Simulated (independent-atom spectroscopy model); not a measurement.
# MgMn₃NiO₈: X-ray fluorescence

Material: MgMn₃NiO₈, density 4.261 g/cm³ (from a DFT-relaxed cell). Simulated primary fluorescence of a thick homogeneous sample (Sherman equation, xraylib cascade cross sections); no secondary enhancement or detector response. Only a fixed set of main lines is modelled (Kα, Kβ; from Sc Lℓ, Lη, Lα, Lβ1-4,6,15, Lγ1-3; from Gd Mα and Mβ, which are rough), and Siegbahn partners within 80 eV are merged at their weighted mean. Lines under 1 keV or 0.3 % are left out.

Input settings:

```yaml
task: "xrf"
elements: ["Mg", "Mn", "Ni", "O"]
counts: [1, 3, 1, 8]
density: 4.261   # g/cm^3
photon_energy: 30.0   # keV
incidence_angle: 45   # deg
take_off_angle: 45   # deg
```

Conditions: 30 keV photons, incidence 45°, take-off 45° from the surface.

```
energy (keV)  assignment  relative intensity  depth (μm)
       5.895    Mn Kα1,2               100.0          23
       6.490    Mn Kβ1,3                17.2          29
       7.472    Ni Kα1,2                30.0          10
       8.265    Ni Kβ1,3                 5.2          13
```

The depth is the 1/e sampling depth of each line in this geometry.

Question: How do the shares of the listed intensity compare with the atomic fractions?

Answer: Mn: 76.9 % of the intensity, 23.1 % of the atoms; Ni: 23.1 % of the intensity, 7.7 % of the atoms. Excitation, fluorescence yield and absorption in the matrix differ from line to line. No peak is listed for Mg, O (not excited, outside the range or under the cut).
